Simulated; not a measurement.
# Energy ranking of Al2BiBr structures

Computed with an electronic-structure code, DFT PBE, scalar-relativistic, plane waves, PAW. All cells share a 420 eV cutoff and Γ-centred k meshes spaced at most about 0.3 Å⁻¹ (about 0.25 or finer for metals, 2π included). No spin polarisation.

Energies over the elements count from the elements' standard structures at the same level, with no fitted energy shifts. The references include crystalline Br.

All energies are static (0 K, no zero-point motion). Larger cells and other orderings weren't all tried, so the list isn't exhaustive. Weakly bound directions are ill-defined at this level, which has no dispersion term (P-1, P6mm), and this can change margins and order among such cells. These runs have no spin–orbit coupling, which can matter for Bi. The reference form of Br is held partly by dispersion forces, which this level lacks.

Invented guesses were relaxed alike, and ends that match in structure were merged. ΔE counts from the first row. Coordination counts Al or Bi atoms around Br (for each partner element, those within 1.25 times its shortest distance or 1.15 times the sum of covalent radii, where it is the nearest in units of that sum or under 1.3; the shortest distance is added where it exceeds 1.18 times the sum of covalent radii). The ends were matched against large subsets of the Crystallography Open Database and the Materials Project, so a missing match doesn't prove that a structure is unreported.

```tsv
#	reached from	type and space group	atoms	Å³/atom	coordination	ΔE (meV/atom)	gap on mesh (eV)	in databases
1	a relaxed cell, shaken at random and relaxed again	P-1 (No. 2)	8	34.1	Br 2	0	0.00	no match
2	random cell	P6mm (No. 183)	4	31.9	Br 1	239	0.00	no match
3	MnAl2Cu type (P4/mmm)	P4/mmm (No. 123)	4	25.4	Br 8 from 3.2 Å	272	0.00	no match
4	Zn2SeS type (P-4m2)	P-4m2 (No. 115)	4	36.3	Br 4 from 2.9 Å	312	0.00	no match
5	random cell	P4/mmm (No. 123)	4	27.4	Br 6	410	0.00	no match
6	random cell	I4/mmm (No. 139)	4	28.3	Br 4	424	0.00	no match
```

The lowest: Space group P-1 (No. 2), triclinic, a = 3.659 Å, b = 6.339 Å, c = 11.989 Å, α = 101.2°, β = 90.8°, γ = 90.6°. Al on its first site has 2 Br at 2.56–2.57 Å, 1 Al at 2.59 Å and 2 Bi at 3.01–3.07 Å; Al on its second site has 1 Al at 2.59 Å and 3 Bi at 2.78–2.91 Å; around Bi lie 5 Al at 2.78–3.07 Å; Br is surrounded by 2 Al at 2.56–2.57 Å. Its energy over the elements is −0.10 eV/atom. It lies below the elements, which doesn't yet make it stable against other compounds or structures. An observed structure of this formula, if there is one, may be missing.

```xyz
8
Lattice="3.6586 0.0000 0.0000 -0.0632 6.3386 0.0000 -0.1755 -2.3293 11.7588" Properties=species:S:1:pos:R:3 pbc="T T T"
Al    0.7522    3.8692    8.9533
Al    0.7643    1.8696   10.5990
Al    2.6678    0.1401    2.8055
Al    2.6557    2.1397    1.1598
Bi    2.5948   -0.3511   10.1450
Bi    0.8252    4.3604    1.6138
Br    0.8334    0.4571    4.5746
Br    2.5866    3.5522    7.1842
```

The second: Space group P6mm (No. 183), hexagonal, a = 4.475 Å, c = 7.365 Å. Al has 3 Al at 2.58 Å and 3 Bi at 3.20 Å; Bi is surrounded by 1 Br at 2.78 Å and 6 Al at 3.20 Å; around Br lies 1 Bi at 2.78 Å. Counting Al or Bi atoms around Br, the first has Br 2 and the second has Br 1. Shaken at random and relaxed again, row 3 falls into row 1, 272 meV/atom lower, so it is a saddle point or a shallow minimum. Cells without such a test can be saddle points.

```yaml
crystal:
  lattice:
    - [4.47455, 0.00000, 0.00000]
    - [-2.23728, 3.87508, 0.00000]
    - [0.00000, 0.00000, 7.36469]
  atoms:
    - { symbol: Al, position: [0.33333, 0.66667, 0.41232] }
    - { symbol: Al, position: [0.66667, 0.33333, 0.41232] }
    - { symbol: Bi, position: [0.00000, 0.00000, 0.15597] }
    - { symbol: Br, position: [0.00000, 0.00000, 0.77840] }
```

Some candidate types were left out of the draw beforehand, so a known form may be missing.
